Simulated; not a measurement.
**From formation energies to a reaction energy: TeAs2**

All numbers below come from DFT PBE, scalar-relativistic, plane waves, PAW. All cells share a 420 eV cutoff and Γ-centred k meshes spaced at most about 0.3 Å⁻¹ (about 0.25 or finer for metals, 2π included). No spin polarisation.

The zero of energy is the elements' standard structures at the same level; no fitted shifts are applied.

These are static total energies at zero pressure. No dispersion correction is applied, so the spacing and binding between layers, chains or molecules are poorly described (Te3As2 C2/m). Spin–orbit coupling, which can matter for Te, is left out. The reference forms of As and Te are held partly by dispersion forces, which this level lacks.

A trial structure of TeAs2 (reached from: random cell; relaxed: space group P4mm (No. 99), a = 5.059 Å, c = 8.067 Å) has a formation energy of 0.356 eV/atom. At its composition the lowest mixture among the elements and 2 reference phases computed alike (others may be missing) consists of these:

| phase | source | ΔE_f (eV/atom) |
| --- | --- | --- |
| As (solid) | element | -0.001 |
| Te3As2 (C2/m) | COD | -0.016 |

The lowest database cell of As (-0.001) lies slightly below the reference, hence the non-zero entry.

Q: Write the balanced decomposition and find its energy per atom, per formula unit and per mole of formula units.

A: Balancing Te and As gives 3 TeAs2 → 4 As + Te3As2. The left side holds 9 atoms, and the products take 4/9 (As) and 5/9 (Te3As2) of them. The mixture therefore lies at 4/9 × (-0.001) + 5/9 × (-0.016) = -0.009 eV/atom. The reaction energy is -0.009 − (0.356) = -0.365 eV/atom. Times 3 atoms that is -1.095 eV per TeAs2, and times 96.485 it is -106 kJ per mole of TeAs2. Decomposition is downhill, so the trial structure is unstable against this mixture.
